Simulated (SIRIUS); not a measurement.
Band structure of CsSnI₃ (Pm-3m, 5 atoms in the cell; from Materials Project mp-614013).

```xyz
5
Lattice="6.2862 0.0000 0.0000 0.0000 6.2862 0.0000 0.0000 0.0000 6.2862" Properties=species:S:1:pos:R:3 pbc="T T T"
Cs     3.1431     3.1431     3.1431
Sn     0.0000     0.0000     0.0000
I      3.1431     0.0000     0.0000
I      0.0000     3.1431     0.0000
I      0.0000     0.0000     3.1431
```

Level of theory: PBE, PseudoDojo 0.5 standard norm-conserving PBE (tails mended) pseudopotentials (plane waves; SIRIUS).

Settings: parameters.ngridk = 4 4 4; parameters.xc_functionals = [XC_GGA_X_PBE, XC_GGA_C_PBE]; parameters.gk_cutoff = 8.485 1/bohr; parameters.pw_cutoff = 16.971 1/bohr; parameters.smearing = fermi_dirac; parameters.smearing_width = 0.00183747 Ha; potentials = PseudoDojo 0.5 standard norm-conserving PBE (tails mended) pseudopotentials; parameters.electronic_structure_method = pseudopotential; parameters.num_bands = 26; parameters.num_mag_dims = 0; parameters.num_dft_iter = 100; parameters.energy_tol = 1e-07 Ha; parameters.density_tol = 1e-06; mixer.type = anderson.

Spin-orbit coupling is left out, which matters for bands and gaps with elements this heavy. The structure comes from a collection of computed structures, made at another level of theory; the collection holds predicted forms beside known ones.

Predict the gap along the standard path and the places of the band edges.

The gap along the path is 0.48 eV, direct at R to within 0.01 eV.

Points are given in units of this cell's reciprocal vectors. Levels in eV from the top of the valence band on the SCF mesh, bands 19 to 25:
```tsv
point	19	20	21	22	23	24	25
Γ (0 0 0)	-2.09	-1.95	-1.95	-1.95	2.36	4.62	4.62
X (0 0.5 0)	-2.23	-2.05	-2.05	-1.44	1.21	3.86	4.30
M (0.5 0.5 0)	-2.37	-2.31	-1.54	-0.71	0.90	0.90	3.98
R (0.5 0.5 0.5)	-1.53	-1.53	-1.53	0.00	0.48	0.48	0.48
```

“Tails mended”: in these copies of the files the far tail of each local potential was reset to the Coulomb form.
